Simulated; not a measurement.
# BiB, first-principles data

BiB:
```xyz
2
Lattice="0.0000 2.6285 2.6285 2.6285 0.0000 2.6285 2.6285 2.6285 0.0000" Properties=species:S:1:pos:R:3 pbc="T T T"
B      2.6285     2.6285     2.6285
Bi     0.0000     0.0000     0.0000
```

Space group Fm-3m (No. 225), rock salt; conventional cell a = 5.257 Å, b = 5.257 Å, c = 5.257 Å, α = 90.00°, β = 90.00°, γ = 90.00°.

Method: r²SCAN (plane waves, PAW). Structure relaxed to zero pressure with the same functional. Other levels are named where they apply.

**Cell and energy**

```yaml
volume_per_atom: 18.16 Å³
density: 10.05 g/cm³
Formation energy from the elements (no fitted shifts): 1.24 eV/atom
```

**Electronic structure**

```yaml
electronic_character: metallic (no gap)
Density of states at the Fermi level: 0.45 states/eV per atom (mean over ±0.08 eV)
```

**Mechanics**

```yaml
Bulk modulus (Birch–Murnaghan fit): 85.8 GPa
Pressure derivative B′: 4.1
Elastic constants (relaxed ions, GPa): C11 = 168, C12 = 45.0, C44 = 43.9
mechanical_stability: stable (all eigenvalues of C positive)
hill_bulk_and_shear_moduli: 86.0 and 50.3 GPa
Young's modulus: 126 GPa
Poisson's ratio: 0.26
debye_temperature_from_the_elastic_constants: 282 K
```

A made-up cell: these elements were put on the sites of a structure type; neither database checked (COD, Materials Project) lists it. Its standing as an ambient phase is unchecked. Symmetry was held in the r²SCAN relaxation; whether a distortion lowers the energy is not shown. As this level gives no gap, shear constants depend on the k-mesh and smearing (Fermi–Dirac, 0.1 eV here). The references are the lowest solids computed at this level, not always the standard phases. Scalar-relativistic: spin–orbit coupling is off unless named, which matters more the heavier the elements.

Potentials: the later of the program's two PAW sets.
